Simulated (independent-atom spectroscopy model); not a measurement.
Ion backscattering of Tb₄CdCo

Material: Tb₄CdCo, density 8.883 g/cm³ (from a DFT-relaxed cell). Calculated for a thin film: kinematic factor at the mean atomic weight, Rutherford cross section in the laboratory frame with L'Ecuyer screening, area = atoms × cross section. Energy loss, isotope splitting and nuclear resonances are left out, resolution is ideal, and atoms about as light as the ion give no peak.

Conditions: 2 MeV ⁷Li ions, scattering angle 170°.

| energy (keV) | assignment | relative intensity | kinematic factor | cross section (b/sr) |
| --- | --- | --- | --- | --- |
| 1244 | Co | 4.3 | 0.6220 | 2.08 |
| 1561 | Cd | 13.7 | 0.7803 | 6.68 |
| 1678 | Tb | 100.0 | 0.8392 | 12.2 |

Problem. How do the shares of the listed intensity compare with the atomic fractions?

Solution. Tb: 84.8 % of the intensity, 66.7 % of the atoms; Cd: 11.6 % of the intensity, 16.7 % of the atoms; Co: 3.6 % of the intensity, 16.7 % of the atoms. The Rutherford cross section grows roughly as Z².
